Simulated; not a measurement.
Input, command and steps of a relaxation.

```yaml
crystal:
  lattice:
    - [3.7190344515, 0.0, 0.0]
    - [-1.8595172257, 3.2207783125, 0.0]
    - [0.0, 0.0, 3.6273550265]
  atoms:
    - { symbol: S, position: [0.6666666667, 0.3333333333, 0.5] }
    - { symbol: Au, position: [0.0, 0.0, 0.0] }
basis:
  ecutwfc: 420
kpoints:
  mp_grid: { grid: [6, 6, 6] }
hamiltonian:
  xc: pbe
scf:
  occupations: { method: gaussian, width: 0.1 }
  lower_state_search: "off"
output:
  forces: true
  stress: true
  eigenvalues: true
relax:
  adjacent_minimum: "off"
  f_tol: 0.04
  max_steps: 70
  cell: { stress_tol: 0.4 }
```

```bash
dft run input.yaml --threads 1 --pin off --max-ram 2560MiB --backend cpu --events-out ev --progress --plain --runs-dir out
```

Computed with DFT PBE, scalar-relativistic, plane waves, PAW.

Of 5 frames 5 are shown, positions in Å and forces in eV/Å; the SCF threshold varies from step to step. Steps run on the plane waves of an earlier cell, with a Pulay correction in the pressure. The basis is chosen afresh for the last frame, the zero of the energies, and at times for earlier ones too; energy and pressure step there, also at an unchanged geometry.

```xyz
2
Lattice="3.7190 0.0000 0.0000 -1.8595 3.2208 0.0000 0.0000 0.0000 3.6274" Properties=species:S:1:pos:R:3:forces:R:3 pbc="T T T" step=1 free_energy_over_end_meV_per_atom=96.14 pressure_GPa=-9.06
S     1.8595    1.0736    1.8137    0.0000    0.0000    0.0000
Au    0.0000    0.0000    0.0000    0.0000    0.0000    0.0000
2
Lattice="3.6021 0.0000 0.0000 -1.8011 3.1195 0.0000 0.0000 0.0000 3.4497" Properties=species:S:1:pos:R:3:forces:R:3 pbc="T T T" step=2 free_energy_over_end_meV_per_atom=4.36 pressure_GPa=-1.86
S     1.8011    1.0398    1.7248    0.0000    0.0000    0.0000
Au    0.0000    0.0000    0.0000    0.0000    0.0000    0.0000
2
Lattice="3.6018 0.0000 0.0000 -1.8009 3.1192 0.0000 0.0000 0.0000 3.3637" Properties=species:S:1:pos:R:3:forces:R:3 pbc="T T T" step=3 free_energy_over_end_meV_per_atom=0.31 pressure_GPa=0.81
S     1.8009    1.0397    1.6819    0.0000    0.0000    0.0000
Au    0.0000    0.0000    0.0000    0.0000    0.0000    0.0000
2
Lattice="3.6255 0.0000 0.0000 -1.8128 3.1398 0.0000 0.0000 0.0000 3.3494" Properties=species:S:1:pos:R:3:forces:R:3 pbc="T T T" step=4 free_energy_over_end_meV_per_atom=-0.49 pressure_GPa=0.18
S     1.8128    1.0466    1.6747    0.0000    0.0000    0.0000
Au    0.0000    0.0000    0.0000    0.0000    0.0000    0.0000
2
Lattice="3.6255 0.0000 0.0000 -1.8128 3.1398 0.0000 0.0000 0.0000 3.3494" Properties=species:S:1:pos:R:3:forces:R:3 pbc="T T T" step=5 free_energy_over_end_meV_per_atom=0.00 pressure_GPa=0.18
S     1.8128    1.0466    1.6747    0.0000    0.0000    0.0000
Au    0.0000    0.0000    0.0000    0.0000    0.0000    0.0000
```

The start puts this composition into another compound's structure type, which needn't suit it. At the end the space group is P-6m2 (tolerance 0.05 Å).

The run took 5.6 s on 1 thread of Intel(R) Xeon(R) 6975P-C (Granite Rapids), with other jobs on the host, peak memory 0.36 GiB.

The k mesh is coarse. Spin–orbit coupling is left out, which can shift energies with elements as heavy as these. Spin polarisation was left out, and a magnetic state may lie lower.